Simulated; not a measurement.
The energy that a pulse needs to warm a small volume, and the thermal time constant, scale with heat capacity per volume.

The reference row is MgO. A cube of 10 nm edge is warmed by 100 K from 300 K, with the heat capacity held at its 300 K value. All rows have a gap.

Levels of theory: C_V, highest phonon, zero-point energy, vibrational entropy: LDA, harmonic phonons over the whole zone; volume per atom: LDA, relaxed cell.

Runs started from generated or typed cells of the structure named: Mg2Ge; MgO. Run without spin polarisation: FeS2. Spin–orbit coupling is left out unless named.

```csv
crystal,C_V at 300 K (J/(K·mol of atoms)),V (Å³/atom),highest phonon (cm⁻¹),zero-point energy (meV/atom),vibrational entropy at 300 K (J/(K·mol of atoms))
Li2S (anti-fluorite),20.5,14.38,519,58,19.1
Li2Se (anti-fluorite),21.5,16.67,473,49,24.5
Mg2Ge (anti-fluorite),23.1,20.70,337,36,29.6
K2S (anti-fluorite),24.0,30.98,243,25,38.3
"MgO (rock salt), reference",18.3,8.99,715,75,13.4
Na2S (anti-fluorite),23.4,21.68,296,33,31.0
FeS2 (Pnnm),19.9,12.70,497,63,16.6
Li2O (anti-fluorite),16.9,7.56,755,85,11.5
```

The figures follow from the printed values by these rules: share of the Dulong–Petit value = C_V/24.94; C per volume = C_V/(0.6022 V); energy = C per volume × edge³ × ΔT, with 1 nm³ = 10⁻²¹ cm³.

From the table, find share of 3R, heat capacity per volume and energy for Na2S.


share of 3R: 100 × 23.4/24.94 = 94 %; heat capacity per volume: 23.4/(0.6022 × 21.68) = 1.792 J/(K·cm³); energy: 1.792 × 10³ × 100 × 10⁻⁶ = 0.18 fJ.

Rank all rows by heat capacity per volume, lowest first.

The same steps for every row:

| crystal | share of 3R (%) | C per volume (J/(K·cm³)) | energy (fJ) |
|---|---|---|---|
| Li2S (anti-fluorite) | 82 | 2.367 | 0.24 |
| Li2Se (anti-fluorite) | 86 | 2.142 | 0.21 |
| Mg2Ge (anti-fluorite) | 93 | 1.853 | 0.19 |
| K2S (anti-fluorite) | 96 | 1.286 | 0.13 |
| MgO (rock salt), reference | 73 | 3.380 | 0.34 |
| Na2S (anti-fluorite) | 94 | 1.792 | 0.18 |
| FeS2 (Pnnm) | 80 | 2.602 | 0.26 |
| Li2O (anti-fluorite) | 68 | 3.712 | 0.37 |

Ranking by heat capacity per volume, lowest first: K2S (1.286 ± 0.069), Na2S (1.792 ± 0.097) ≈ Mg2Ge (1.853 ± 0.10), Li2Se (2.142 ± 0.12), Li2S (2.367 ± 0.13), FeS2 (2.602 ± 0.14), MgO (3.380 ± 0.18), Li2O (3.712 ± 0.20). The ± follows from allowances picked for this note (C_V 2 %, volume per atom 4 %, 3 % for the model), carried to first order and added in quadrature; ≈ joins neighbours closer than their two ± added in quadrature. On this figure 6 of 7 candidates do clearly better than the reference.

How does share of 3R go with zero-point energy in this set, and what is the usual reason?

Share of 3R falls with zero-point energy in these rows (rank correlation −1.00 over 8 rows). The usual reason: stiff, high-frequency modes are frozen out at room temperature.

Constant-volume harmonic values; C_P is higher, by little in stiff crystals and by several percent in soft ones. Where several phases of a formula are at hand, those over 0.1 eV/atom above the lowest were not drawn (by r²SCAN where it compared them, else by the largest value; a layered or molecular lowest phase counts only with a dispersion term); other phases could lie lower still. Rows were sampled with a lean to familiar crystals, related or not, whatever their agreement with measurement; tables with many equal figures were not kept. Limits of the draw: crystals with a gap; no unfamiliar magnets, and cubic perovskites only if shown or known to be stable. As a rule kept out of such tables: 4f compounds, open-shell compounds run without a Hubbard term, cells found unstable in the tests at hand, cells close to a higher symmetry, and runs set to a pressure or over 12 % in volume from the crystal's fullest run.
